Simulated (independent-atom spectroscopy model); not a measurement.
Ion backscattering of RbCrCoF₆

Material: RbCrCoF₆, density 3.604 g/cm³ (from a DFT-relaxed cell). Simulated ion backscattering from a thin film (Rutherford cross sections with L'Ecuyer screening, mean atomic weights, no energy loss or resonances); ideal resolution, and atoms about as light as the ion give no peak.

Conditions: 0.2 MeV ¹H ions, scattering angle 170°.

```csv
energy (keV),assignment,relative intensity,kinematic factor,cross section (b/sr)
162.0,F,36.3,0.8100,2.64
185.2,Cr,42.6,0.9260,18.6
186.9,Co,53.8,0.9344,23.5
190.9,Rb,100.0,0.9543,43.6
```
